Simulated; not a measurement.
## Sb2Se3: gradients before and after relaxing the atoms

Start: a COD entry (perhaps calculated rather than measured), atoms as given.

Space group Pnma (No. 62); a = 11.7940, b = 3.9860, c = 11.6480 Å.

```csv
site,Wyckoff,site symmetry,x,y,z
Sb1,4c,.m.,0.5304,0.2500,0.1721
Sb5,4c,.m.,0.6475,0.7500,0.4604
Se9,4c,.m.,0.6289,0.7500,0.0553
Se13,4c,.m.,0.7141,0.2500,0.3051
Se17,4c,.m.,0.4464,0.7500,0.3713
```

One atom of each set is listed.

All values are calculated (DFT, PBE, plane waves and PAW, scalar-relativistic, 420 eV cutoff, Γ-centred 3×7×3 k-points, Fermi–Dirac smearing 0.02 eV), not measured.

The largest force at the start is 0.33 eV/Å. Relaxing the ions at fixed cell moves them by 0.058 Å at most (atom 1, Sb) and 0.031 Å rms. End positions:

Sb1 (0.5255, 0.2500, 0.1722)
Sb5 (0.6483, 0.7500, 0.4613)
Se9 (0.6280, 0.7500, 0.0538)
Se13 (0.7141, 0.2500, 0.3053)
Se17 (0.4445, 0.7500, 0.3698)

| site | moved (Å) | first shell before | first shell after | V_zz before (10²¹ V/m²) | η before |
| --- | --- | --- | --- | --- | --- |
| Sb1 | 0.058 | 3 Se at 2.66–2.68 Å; also 3 Se at 3.22–3.25 Å | 3 Se at 2.71 Å; also 3 Se at 3.19 Å | -12.72 | 0.39 |
| Sb5 | 0.014 | 3 Se at 2.59–2.80 Å; also 4 Se at 3.01–3.49 Å | 3 Se at 2.63–2.81 Å; also 4 Se at 3.01–3.48 Å | -16.98 | 0.00 |
| Se9 | 0.021 | 2 Sb at 2.68 Å, angle 96°; also 1 Sb at 3.25 Å | 2 Sb at 2.71 Å, angle 95°; also 1 Sb at 3.19 Å | -28.5 | 0.25 |
| Se13 | 0.002 | 3 Sb at 2.66–2.80 Å | 3 Sb at 2.71–2.81 Å | 8.76 | 0.58 |
| Se17 | 0.028 | 1 Sb at 2.59 Å; also 4 Sb at 3.01–3.22 Å | 1 Sb at 2.63 Å; also 4 Sb at 3.01–3.19 Å | 16.41 | 0.84 |

Task: What are V_zz and η after the relaxation?

Result: 

```csv
site,V_zz after,η after,change of V_zz
Sb1,-10.79,0.47,+1.93
Sb5,-14.07,0.01,+2.91
Se9,-27.0,0.16,+1.56
Se13,7.93,0.60,-0.83
Se17,15.54,0.89,-0.87
```

The largest change of V_zz is on Sb5, from -16.98 to -14.07. In per cent, |V_zz| changes by -17 to -15 on Sb, -10 to -5 on Se (all sites that start above 0.5).

Without spin–orbit coupling (the program notes it for Sb) the gradients can shift by some per cent, and by up to a factor of two, as the program warns. With these PAW files V_zz is typically within 2 to 3 % of all-electron values, but misses above 10 % occur on Sb.

Run times: of two timed runs behind this (inputs of 20 atoms), the shorter took 2.5 min of wall time and the longer 5.3 min, on 2 threads of Intel Xeon at 2.5 GHz (Skylake/Cascade Lake). Launch command: `dft run input.yaml --threads 2 --pin off --max-ram 5120MiB --backend cpu --events-out ev --progress --plain --runs-dir out`. The hosts were shared with other jobs. The program was a development build.
